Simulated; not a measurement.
Method: DFT PBE, scalar-relativistic, plane waves, PAW. All cells share a 420 eV cutoff and Γ-centred k meshes spaced at most about 0.3 Å⁻¹ (about 0.25 or finer for metals, 2π included). No spin polarisation in the final relaxations.

Each of these unrelaxed guesses is relaxed in cell and atoms within its symmetry. A guess keeps its type if space group and coordination stay and the shape of the cell changes little (axis ratios within about 15 %, angles within 6°); the volume may change.

1. SbSe2

```
CELL_PARAMETERS angstrom
0.00000 4.13945 4.13945
4.13945 0.00000 4.13945
4.13945 4.13945 0.00000
ATOMIC_POSITIONS crystal
Sb 0.50000 0.50000 0.50000
Sb 0.75000 0.75000 0.75000
Se 0.12500 0.12500 0.12500
Se 0.62500 0.12500 0.12500
Se 0.12500 0.12500 0.62500
Se 0.12500 0.62500 0.12500
```

2. Sc2InN3

```
CELL_PARAMETERS angstrom
4.00807 0.00000 0.00000
-2.00403 3.47109 0.00000
0.00000 0.00000 8.14125
ATOMIC_POSITIONS crystal
Sc 0.33333 0.66667 0.00695
Sc 0.66667 0.33333 0.99305
In 0.00000 0.00000 0.00000
N 0.50000 0.00000 0.50000
N 0.00000 0.50000 0.50000
N 0.50000 0.50000 0.50000
```

3. Si2Ag

```
CELL_PARAMETERS angstrom
3.59298 0.00000 0.00000
0.00000 3.59298 0.00000
0.00000 0.00000 3.92338
ATOMIC_POSITIONS crystal
Si 0.00000 0.50000 0.00000
Si 0.50000 0.00000 0.00000
Ag 0.00000 0.00000 0.50000
```

4. LuTl

```
CELL_PARAMETERS angstrom
0.00000 3.12777 3.12777
3.12777 0.00000 3.12777
3.12777 3.12777 0.00000
ATOMIC_POSITIONS crystal
Lu 0.50000 0.50000 0.50000
Tl 0.00000 0.00000 0.00000
```

Question: Which guesses survive the relaxation?

Answer: Guesses 1, 3 and 4 keep their type.

```tsv
guess	kept	start group	end group	V start (Å³/atom)	V end	b/a and c/a, end over start	nearest neighbours start	nearest neighbours end
1	yes	Fd-3m	Fd-3m	23.6	23.2	1.00, 1.00	Sb 16, Se 6	Sb 16, Se 6
2	no	P-3m1	P-3m1	18.9	18.1	1.00, 0.99	In 6, N 4, Sc 6	In 6, N 6, Sc 3
3	yes	P4/mmm	P4/mmm	16.9	17.7	1.00, 1.11	Ag 8, Si 8	Ag 8, Si 8
4	yes	Fm-3m	Fm-3m	30.6	29.5	1.00, 1.00	Lu 6, Tl 6	Lu 6, Tl 6
```

Neighbours count within 15 % of an atom's shortest distance; end groups are read at 0.02 Å (0.05 Å in metals).

These runs have no spin–orbit coupling, which can matter for Sb and Tl. A magnetic state wasn't ruled out in cells without spin, among them Si2Ag P4/mmm, LuTl Fm-3m. Cells relaxed within their symmetry can be saddle points.

Run times: 4 of the runs behind this (PBE cell relaxation; inputs of 2 to 6 atoms) took 41 s to 3.8 min of wall time each, on one thread of Arm Neoverse V1 or Arm Neoverse V2. Launch command: `dft run input.yaml --threads 1 --pin off --max-ram 2560MiB --backend cpu --events-out ev --progress --plain --runs-dir out`. The hosts were shared, and the program was a development build.
